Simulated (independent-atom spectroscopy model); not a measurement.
**X-ray reflectivity of Ga₂O₃ / ZrO₂ / GaAs**

Simulated: specular X-ray reflectivity by Parratt recursion with Névot-Croce roughness and Henke factors; no beam divergence or background; θ is the grazing angle of incidence, not 2θ. Photon energy 10000 eV; layers from the top.

```
layer  density (g/cm³)  thickness (nm)  roughness of its top (nm)
Ga₂O₃             5.39            43.6                       0.28
 ZrO₂             5.56              10                       0.76
 GaAs             5.32       substrate                       0.31
```

```csv
θ (°),log₁₀ R
0.06,0.00
0.07,0.00
0.08,0.00
0.09,0.00
0.1,-0.01
0.11,-0.01
0.12,-0.01
0.13,-0.01
0.14,-0.01
0.15,-0.01
0.16,-0.01
0.17,-0.01
0.18,-0.01
0.19,-0.01
0.2,-0.02
0.21,-0.02
0.22,-0.02
0.23,-0.03
0.24,-0.04
0.25,-0.10
0.26,-0.69
0.27,-0.47
0.28,-1.04
0.29,-1.04
0.3,-0.84
0.31,-1.06
0.32,-1.54
0.33,-1.48
0.34,-1.28
0.35,-1.34
0.36,-1.58
0.37,-1.82
0.38,-1.77
0.39,-1.69
0.4,-1.74
0.41,-1.88
0.42,-2.00
0.43,-2.00
0.44,-1.99
0.45,-2.06
```

The reflectivity stays below one half from 0.26° on. Away from its ends the grid shows 4 minima deeper than 0.02 in log₁₀ R, and log₁₀ R is -2.1 at 0.45°.
